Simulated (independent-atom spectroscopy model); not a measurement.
**X-ray reflectivity of NbN / Ru / CoSi₂ / Si**

Calculated: specular X-ray reflectivity by Parratt recursion with Névot-Croce roughness and Henke factors; no beam divergence or background; θ is the grazing angle of incidence, not 2θ. Photon energy 8047.8 eV; layers from the top.

| layer | density (g/cm³) | thickness (nm) | roughness of its top (nm) |
| --- | --- | --- | --- |
| NbN | 7.85 | 26.2 | 0.16 |
| Ru | 11.2 | 14 | 0.44 |
| CoSi₂ | 4.38 | 6.48 | 0.38 |
| Si | 2.33 | substrate | 0.13 |

```
θ (°)  log₁₀ R
 0.07    -0.01
 0.09    -0.01
 0.11    -0.01
 0.13    -0.02
 0.15    -0.02
 0.17    -0.02
 0.19    -0.03
 0.21    -0.03
 0.23    -0.03
 0.25    -0.04
 0.27    -0.04
 0.29    -0.05
 0.31    -0.06
 0.33    -0.08
 0.35    -0.10
 0.37    -0.14
 0.39    -0.31
 0.41    -1.01
 0.43    -0.42
 0.45    -0.72
 0.47    -2.43
 0.49    -0.89
 0.51    -0.95
 0.53    -1.49
 0.55    -1.62
 0.57    -1.60
 0.59    -2.27
 0.61    -1.92
 0.63    -1.39
 0.65    -1.37
 0.67    -1.76
 0.69    -3.64
 0.71    -2.14
 0.73    -1.81
 0.75    -1.99
 0.77    -2.59
 0.79    -2.34
 0.81    -2.01
 0.83    -2.09
 0.85    -2.71
```

The reflectivity stays below one half from 0.39° on. Away from its ends the grid shows 6 minima deeper than 0.02 in log₁₀ R, and log₁₀ R is -2.7 at 0.85°.
